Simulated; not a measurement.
Values for one crystal, relaxed and computed with an electronic-structure code at the r²SCAN level (PAW); other levels are named.

- Volume per atom = 19.25 Å³
- Electronic character = metallic (no gap)
- Formation energy from the elements (no fitted shifts) = -0.44 eV/atom
- Density of states at the Fermi level = 0.49 states/eV per atom (mean over ±0.08 eV)

Task: Which compound is it?
A) NdIn, CsCl type
B) EuZn2Ga2, I4/mmm (Eu on 2a, Zn on 4e, Ga on 4d)
C) ZrZn2, cubic Laves (MgCu2 type)
D) EuCd, CsCl type

Result: B, EuZn2Ga2, I4/mmm (Eu on 2a, Zn on 4e, Ga on 4d)

The first step of the workflow began from a Materials Project structure, measured or hypothetical; the Crystallography Open Database copy checked does not list it. Its standing as an ambient phase is unchecked. The r²SCAN relaxation kept the symmetry of its start; its stability against distortions is not shown here. Spin order of the final state: ferromagnetic, the only order run, not a proven ground state. The cell computed holds one magnetic atom, so no antiferromagnetic order was within reach. The 4f shell is in the valence, and the state reached may lie above the lowest one. Other orbital occupations within this spin state were not tried. No Hubbard U is applied. The references are the lowest solids computed at this level, not always the standard phases. Spin–orbit coupling is left out wherever it is not named.

Potentials: the later of the program's two PAW sets.
